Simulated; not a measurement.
MoF6 in space group Im-3m (No. 229; Mo on 2a, F on 12e) at seven volumes, r²SCAN+D4 in a plane-wave PAW code, atoms relaxed at each in a fixed cubic cell. One row is withheld.

```tsv
V (Å³/atom)	P (GPa)
17.054	0.93
17.616	0.52
18.179	?
18.741	0.01
19.303	-0.14
19.865	-0.23
20.427	-0.27
```

### Question
Fit the shown pressures and predict the withheld one.

### Answer
Third-order Birch–Murnaghan: P = (3/2)B₀(x^(7/2) − x^(5/2))[1 + (3/4)(B′ − 4)(x − 1)] with x = (V₀/V)^(2/3). Least squares on the six rows gives V₀ = 18.762 Å³/atom, B₀ = 5.750 GPa, B′ = 12.15. At V = 18.179, x = 1.0213 and P = 0.22 GPa. The run itself gave 0.20 GPa.

The workflow started from a Materials Project entry (that database holds measured and hypothetical structures alike); the Crystallography Open Database copy checked does not list it. COD files the formula under space group No. 62. Whether it is the stable phase at ambient conditions was not checked. The cell was relaxed with r²SCAN+D4 under the symmetry of its start; its stability against distortions is not shown here. The run is not spin-polarised. No Hubbard U is applied.

Potentials: the later of the program's two PAW sets.
